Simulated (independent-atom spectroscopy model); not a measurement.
**NdCd₂Pd: electron backscattering and penetration**

Material: NdCd₂Pd, density 8.738 g/cm³ (from a DFT-relaxed cell). Monte Carlo simulation with 6000 electron tracks, free-atom Dirac elastic cross sections and the Joy-Luo stopping power; no straggling, secondaries or channelling.

Beam tilt 45° from the normal.

```csv
beam (keV),backscatter coefficient,mean exit energy / beam energy,depth holding 99 % of tracks (nm),median deposition depth (nm),radius holding 90 % of exits (nm)
2,0.47,0.73,34,8.3,18
5,0.49,0.76,120,31,65
30,0.53,0.79,2000,550,1100
```

Run: 0.83 s of CPU time on 1 thread of Intel(R) Xeon(R) Processor @ 2.60GHz (shared host), peak memory 0.87 GiB.
